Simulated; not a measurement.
The relaxed structure here is a generated cell of SiW2: the first start was made by placing the elements on the sites of a structure type, and the end was not matched to a known phase here, so it may be hypothetical.

One stationary structure of SiW2. Space group P-62m (No. 189). These are r2SCAN (plane waves to 500 eV, PAW, scalar-relativistic) values and carry that method's errors.

```cif
data_Si3W6
_chemical_formula_sum 'W6 Si3'
_space_group_name_H-M_alt 'P-62m'
_space_group_IT_number 189
_space_group_name_Hall 'P -6 -2'
_cell_length_a 6.91880
_cell_length_b 6.91880
_cell_length_c 3.16773
_cell_angle_alpha 90.000
_cell_angle_beta 90.000
_cell_angle_gamma 120.000
loop_
_atom_site_label
_atom_site_type_symbol
_atom_site_symmetry_multiplicity
_atom_site_Wyckoff_symbol
_atom_site_fract_x
_atom_site_fract_y
_atom_site_fract_z
_atom_site_occupancy
W1 W 3 f 0.00000 0.26790 0.00000 1
W2 W 3 g 0.39330 0.39330 0.50000 1
Si1 Si 1 b 0.00000 0.00000 0.50000 1
Si2 Si 2 c 0.33333 0.66667 0.00000 1
```

For SiW2, the volume per atom is 14.59 Å³ and the band gap is zero (metallic). The density of states at the Fermi level is about 0.47 states/eV/atom (0.05 eV Fermi–Dirac broadening, 8×8×15 k-mesh). The shortest distances is Si–W 2.44 Å; W–W 2.83 Å; Si–Si 3.17 Å and the k-mesh comes out as 8×8×15.

Band energies at high-symmetry points (eV from the Fermi level; labels of this space group; no spin-orbit coupling), from −5 eV up to 1.7 eV:

```tsv
point	energies
Γ	-3.78 -3.39 -3.39 -3.31 -3.25 -3.25 -3.13 -1.70 -1.70 -0.84 -0.84 -0.72 -0.72 -0.72 -0.20 0.03 0.03 0.49 0.49 1.11 1.32
M	-4.81 -4.73 -4.22 -3.60 -3.21 -2.96 -2.78 -2.75 -2.02 -2.01 -1.83 -1.23 -1.16 -0.95 -0.81 -0.59 -0.35 -0.29 0.09 0.12 0.49 0.85 1.26
K	-4.50 -4.45 -4.06 -4.06 -3.23 -3.05 -2.79 -2.79 -1.87 -1.87 -1.63 -1.63 -1.57 -1.08 -1.08 -0.18 -0.13 0.05 0.36 0.36 0.58 0.58 0.88
A	-4.27 -4.27 -4.03 -2.73 -2.73 -2.45 -2.18 -2.18 -1.50 -1.30 -1.30 0.42 0.42 1.26
L	-4.90 -4.85 -4.78 -4.50 -4.09 -3.95 -3.63 -3.45 -3.35 -3.28 -3.01 -2.21 -2.13 -1.76 -1.48 0.08 0.81 0.85 1.13
H	-4.93 -4.82 -4.82 -4.41 -4.20 -3.85 -3.85 -3.44 -3.20 -3.15 -3.15 -2.21 -2.21 -1.74 -1.74 0.19 0.76 0.76 0.77
```

No spin polarisation in the result.

The run could not lose the symmetry of its start, so the end can be a saddle point.
